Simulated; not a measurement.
Input:

SiO2, seifertite (high-pressure phase, α-PbO2 type, space group Pbcn)

```cif
data_O8Si4
_chemical_formula_sum 'Si4 O8'
_space_group_name_H-M_alt 'P 1'
_space_group_IT_number 1
_cell_length_a 4.08149
_cell_length_b 5.04073
_cell_length_c 4.49591
_cell_angle_alpha 90.000
_cell_angle_beta 90.000
_cell_angle_gamma 90.000
loop_
_space_group_symop_operation_xyz
  'x, y, z'
loop_
_atom_site_label
_atom_site_type_symbol
_atom_site_fract_x
_atom_site_fract_y
_atom_site_fract_z
_atom_site_occupancy
Si1 Si 0.00000 0.65209 0.25000 1
Si2 Si 0.50000 0.84791 0.75000 1
Si3 Si 0.50000 0.15209 0.25000 1
Si4 Si 0.00000 0.34791 0.75000 1
O1 O 0.76842 0.38285 0.08016 1
O2 O 0.73158 0.11715 0.58016 1
O3 O 0.73158 0.88285 0.08016 1
O4 O 0.76842 0.61715 0.58016 1
O5 O 0.23158 0.61715 0.91984 1
O6 O 0.26842 0.88285 0.41984 1
O7 O 0.26842 0.11715 0.91984 1
O8 O 0.23158 0.38285 0.41984 1
```

This relaxed cell (volume V₀) is scaled evenly in all directions, its shape held. The atoms relax within the cell's symmetry.

Level of theory: PBEsol (plane waves to 420 eV, PAW, scalar-relativistic). k mesh 7×5×6 (Γ-centred), Fermi-Dirac smearing 0.05 eV. E stands for the smeared free energy. Compression counts positive. With the shape held, the modulus is that of even scaling; a crystal free to change shape is softer. SiO2 was placed on the given prototype; the relaxed structure is that of seifertite, a known high-pressure form of silica. SiO2 was relaxed with its symmetry unable to fall. The relaxation of SiO2 began in Pca2_1 and ended in this group. ΔE is measured from the relaxed starting cell.

The scan covers V/V₀ from 0.840 to 1.160 in 9 points.

**Question.** What pressure does the cell carry at V/V₀ = 0.840?

**Answer.** 77.5 GPa.

**Question.** What is ΔE at V/V₀ = 1.160?

**Answer.** 145.3 meV/atom.

**Question.** What is ΔE at V/V₀ = 0.840?

**Answer.** 257.3 meV/atom.

(A scan under strain: stresses follow from slopes of the energy per volume, elastic moduli from its curvatures.)
